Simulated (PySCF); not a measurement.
**Data sheet of C4H4F2 (SMILES FC1(F)C=CC1)**

**Molecular properties.** Dipole moment: 2.62 D (M06-2X/def2-TZVP, PySCF) [1]. Dipole moment: 2.34 D (PBE/def2-TZVP, PySCF) [1]. Highest occupied level: -9.42 eV (M06-2X/def2-TZVP, PySCF) [1]. Highest occupied level: -6.96 eV (PBE/def2-TZVP, PySCF) [1]. Mean static polarisability: 44.1 bohr³ (M06-2X/def2-TZVP, PySCF) [1]. Mean static polarisability: 46.0 bohr³ (PBE/def2-TZVP, PySCF) [1]. Orbital gap: 9.78 eV (M06-2X/def2-TZVP, PySCF) [1]. Orbital gap: 5.34 eV (PBE/def2-TZVP, PySCF) [1].

[1] gas phase, geometry B3LYP-D3(BJ)/def2-SVP.

Each value carries the errors of the level beside it; levels differ from row to row.
